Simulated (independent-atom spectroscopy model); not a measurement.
## Angle-resolved photoemission from 2 nm HfN on Si

Simulated: angle-resolved photoelectron peak ratio of a uniform film on a substrate, with effective attenuation lengths from TPP-2M inelastic mean free paths (nominal band gaps) corrected for elastic scattering by the single-scattering albedo, Dirac-Hartree-Slater cross sections, magic-angle geometry in the dipole approximation. Angles are from the surface normal. Film HfN (12.24 g/cm³) on Si (2.33 g/cm³), photon energy 1486.7 eV, peaks Hf 4d5/2 (film) and Si 2s (substrate).

Attenuation lengths: 1.55 nm for the film peak in the film, 1.61 nm for the substrate peak in the film and 2.75 nm in the substrate.

The ratio is R = R∞·[1 − exp(−d/(L_f cos θ))]/exp(−d/(L_s cos θ)), with L_f and L_s the first two lengths and R∞ = 3.999 the ratio of the bulk signals, which holds the third.

```tsv
emission angle (°)	film/substrate ratio
0	10.0
10	10.3
20	11.2
30	13.0
40	16.5
45	19.4
50	23.9
55	31.2
```
